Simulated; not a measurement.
## PtRh₃ under strains and displacements

All numbers below come from DFT PBEsol, scalar-relativistic, plane waves, PAW.

Settings: cutoff 420 eV, Γ-centred mesh 12×12×12 on the computed 4-atom cell, Gaussian smearing of 0.10 eV; no spin polarisation.

Reference cell:

```
Rh Pt
1.0
     3.84048    0.00000    0.00000
     0.00000    3.84048    0.00000
     0.00000    0.00000    3.84048
Rh Pt
3 1
Direct
  0.50000 0.00000 0.00000
  0.00000 0.50000 0.00000
  0.00000 0.00000 0.50000
  0.50000 0.50000 0.50000
```

Each variant moves atoms of this cell by the vectors given, if any (Å), and then applies a symmetric strain (tensor components, Cartesian axes). The reference cell isn't relaxed at this level. Energies are per atom at zero smearing, counted from the lowest variant. Pressure is positive in compression.

1. strain (xx yy zz yz xz xy, %) 0.28 0.28 0.28 0.00 0.00 0.00
2. strain (xx yy zz yz xz xy, %) -1.14 -1.14 -1.14 0.00 0.00 0.00
3. strain (xx yy zz yz xz xy, %) 2.35 2.35 2.35 0.00 0.00 0.00

| result | ΔE (meV/atom) | P (GPa) |
| --- | --- | --- |
| A | 0.0 | 4.21 |
| B | 92.7 | -20.99 |
| C | 8.3 | -7.95 |

Question: Which variant gave which result?

Answer: A is 2, B is 3, C is 1. The pressure falls as the cell grows: from the smallest volume to the largest the variants are 2, 1, 3.

Spin–orbit coupling is left out, which can shift energies with elements as heavy as these.

Time and hardware: 3 timed runs behind this (PBEsol single point; inputs of 4 atoms) took 8.3 to 9.2 s of wall time each, on one thread (processor not recorded). Launch command: `dft run input.yaml --threads 1 --pin off --max-ram 1331MiB --backend cpu --events-out ev --progress --plain --runs-dir out`. The program was a development build.
